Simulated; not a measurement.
Ni₂Si (Co2Si type, space group Pnma)

```
CELL_PARAMETERS angstrom
      4.91562     0.00000     0.00000
      0.00000     3.69821     0.00000
      0.00000     0.00000     7.00799
ATOMIC_POSITIONS crystal
  Ni 0.54224 0.25000 0.79250
  Ni 0.04224 0.25000 0.70750
  Ni 0.45776 0.75000 0.20750
  Ni 0.95776 0.75000 0.29250
  Ni 0.17148 0.25000 0.06027
  Ni 0.67148 0.25000 0.43973
  Ni 0.82852 0.75000 0.93973
  Ni 0.32852 0.75000 0.56027
  Si 0.70828 0.25000 0.11341
  Si 0.20828 0.25000 0.38659
  Si 0.29172 0.75000 0.88659
  Si 0.79172 0.75000 0.61341
```

E(V) scan at fixed shape, V₀ the volume above. The atoms relax within the cell's symmetry.

These are PBEsol (plane waves to 420 eV, PAW, scalar-relativistic) values and carry that method's errors. k mesh 8×10×6 (Γ-centred), Fermi-Dirac smearing 0.05 eV. Compression counts positive. Ni2Si is run without spin polarisation. Ni2Si was relaxed with its symmetry unable to fall. Relaxed Ni2Si has the space group of a phase filed in the COD or a table of measured cells, and wasn't matched to it further.

```tsv
V/V₀	P (GPa)
0.840	57.8
0.867	44.2
0.893	[?]
0.920	22.4
0.947	13.8
0.973	6.4
1.000	0.0
1.027	[?]
1.053	-10.2
1.080	-14.2
1.107	-17.6
1.133	-20.6
1.160	-23.0
```

Task: What belongs in the gaps?

Result: 
- 0.893, P (GPa): 32.5
- 1.027, P (GPa): -5.5

(Under strain, the slope of the energy per volume gives the stress and its curvature an elastic modulus.)
